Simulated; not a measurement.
Ce₃In:
```yaml
crystal:
  lattice:
    - [4.89530, 0.00000, 0.00000]
    - [0.00000, 4.89530, 0.00000]
    - [0.00000, 0.00000, 4.89530]
  atoms:
    - { symbol: Ce, position: [0.50000, 0.50000, 0.00000] }
    - { symbol: Ce, position: [0.00000, 0.50000, 0.50000] }
    - { symbol: Ce, position: [0.50000, 0.00000, 0.50000] }
    - { symbol: In, position: [0.00000, 0.00000, 0.00000] }
```

Relaxed with r²SCAN. The run started spin-polarised and ended ferromagnetic. Special points in fractions of this cell's reciprocal vectors: Γ (0.000, 0.000, 0.000); X (0.000, 0.500, 0.000); M (0.500, 0.500, 0.000); R (0.500, 0.500, 0.500).

List the band energies nearest the Fermi level at these points for r²SCAN in a plane-wave PAW code.

In eV from the Fermi level; about four levels below and three above (degenerate sets whole), none deeper than 8.9 eV; points with the same levels are listed once.

| k | below | above |
|---|---|---|
| Γ ↑ | -1.28 -1.28 -0.32 -0.14 -0.14 | 0.16 0.21 0.39 0.39 |
| X ↑ | -1.15 -0.34 -0.32 -0.12 | 0.16 0.16 0.24 |
| M ↑ | -0.33 -0.27 -0.18 -0.06 | 0.10 0.28 0.44 |
| R ↑ | -0.18 -0.16 -0.16 -0.13 | 0.27 0.44 0.56 0.56 |
| Γ ↓ | -0.56 -0.56 -0.34 -0.29 -0.29 | 0.52 0.53 0.53 |
| X ↓ | -2.64 -1.26 -0.79 -0.78 | 0.05 0.93 1.08 |
| M ↓ | -5.07 -1.65 -1.34 -1.34 | 0.11 0.43 0.47 |
| R ↓ | -5.99 -0.44 -0.39 -0.39 | 0.18 0.20 0.20 |

Space group Pm-3m (Cu3Au type). The workflow started from a Materials Project entry (that database holds measured and hypothetical structures alike); the Crystallography Open Database copy checked does not list it. With Ce and In taken as one species the cell has the higher symmetry Fm-3m, so it may be an ordered model of a mixed-site phase. Whether it is the stable phase at ambient conditions was not checked. The r²SCAN relaxation kept the symmetry of its start; its stability against distortions is not shown here. The final state is ferromagnetic, the only order run, not a proven ground state. The 4f shell is in the valence, and the state reached may lie above the lowest one. Other orbital occupations within this spin state were not tried. No Hubbard U is applied. The electronic state reached breaks the cubic symmetry of the lattice, so levels that cubic symmetry would keep triply degenerate at Γ and R are split. Spin–orbit coupling is left out wherever it is not named.

Potentials: the later of the program's two PAW sets.
